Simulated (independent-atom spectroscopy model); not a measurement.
## Simulated characterisation of Mn₃ZnN

Density 6.826 g/cm³ (from a cell in the Crystallography Open Database); formula mass 244 g/mol; mass fractions Mn 67.5 %, Zn 26.8 %, N 5.7 %.

**Neutron scattering length density.** Calculated from tabulated bound coherent scattering lengths (real part) and cross sections, with absorption scaled as 1/v; nuclear scattering only.

Wavelength 10 Å.

| Property | Result |
| --- | --- |
| Scattering length density | 0.638 × 10⁻⁶ Å⁻² |
| Critical q | 0.00566 Å⁻¹ |
| Absorption coefficient | 4.02 cm⁻¹ |
| Incoherent coefficient | 0.0299 cm⁻¹ |
| N × coherent cross section (no crystal structure) | 0.342 cm⁻¹ |
| 1/e length, absorption and incoherent | 2.47 mm |
| X-ray scattering length density at Cu Kα (rₑNΣf₁, Henke) | 51.6 × 10⁻⁶ Å⁻² |

**Ion backscattering.** Calculated for a thin film: kinematic factor at the mean atomic weight, Rutherford cross section in the laboratory frame with L'Ecuyer screening, area = atoms × cross section. Energy loss, isotope splitting and nuclear resonances are left out, resolution is ideal, and atoms about as light as the ion give no peak.

Conditions: 2 MeV ⁴He ions, scattering angle 170°.

| energy (keV) | assignment | relative intensity | kinematic factor | cross section (b/sr) |
| --- | --- | --- | --- | --- |
| 623 | N | 2.2 | 0.3113 | 0.0545 |
| 1497 | Mn | 100.0 | 0.7485 | 0.811 |
| 1568 | Zn | 48.1 | 0.7840 | 1.17 |
